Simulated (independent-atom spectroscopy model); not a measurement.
Calculated for a thin film: kinematic factor at the mean atomic weight, Rutherford cross section in the laboratory frame with L'Ecuyer screening, area = atoms × cross section. Energy loss, isotope splitting and nuclear resonances are left out, resolution is ideal, and atoms about as light as the ion give no peak. Conditions: 2.3 MeV ⁴He ions, scattering angle 170°.

Problem. Which composition gives this spectrum?

```tsv
energy (keV)	relative intensity
1971	25.8
2053	100.0
```

In this model the signal per atom, relative to the largest, is 0.603 for the peak at 1971, 1.00 for the peak at 2053.

A. Ce₇Rh₃
B. Ce₃Rh₂
C. CeRh
D. CeRh₂

Solution. A. Assignments: 1971 Rh, 2053 Ce. Intensity over signal per atom gives Rh 25.8/0.603 ≈ 43, Ce 100.0/1.00 ≈ 100, in the ratio 3 : 7.
